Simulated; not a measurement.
Given:

BaS2:
```yaml
crystal:
  lattice:
    - [4.65570, 2.40388, 0.00000]
    - [-4.65570, 2.40388, 0.00000]
    - [-4.26436, 0.00000, 8.03092]
  atoms:
    - { symbol: Ba, position: [0.86009, 0.86009, 0.75000] }
    - { symbol: Ba, position: [0.13991, 0.13991, 0.25000] }
    - { symbol: S, position: [0.19568, 0.51701, 0.47929] }
    - { symbol: S, position: [0.80432, 0.48299, 0.52071] }
    - { symbol: S, position: [0.51701, 0.19568, 0.02071] }
    - { symbol: S, position: [0.48299, 0.80432, 0.97929] }
```

This is the PBE-relaxed structure.

All from DFT-PBE with PAW potentials, unless another level is named. Give the formation energy from the elements (no fitted shifts).

-141 kJ/mol of atoms.

Give the band gap.

1.55 eV (indirect).

Predict the smallest direct gap on the standard path.

1.60 eV.

Space group C2/c. The workflow started from a Materials Project entry (that database holds measured and hypothetical structures alike); the Crystallography Open Database files this formula in space group No. 15, but the cells were not matched. Whether it is the stable phase at ambient conditions was not checked. Symmetry was held in the PBE relaxation; its stability against distortions is not shown here. The references are the lowest solids computed at this level, not always the standard phases. Spin–orbit coupling is left out wherever it is not named.

Potentials: the later of the program's two PAW sets.
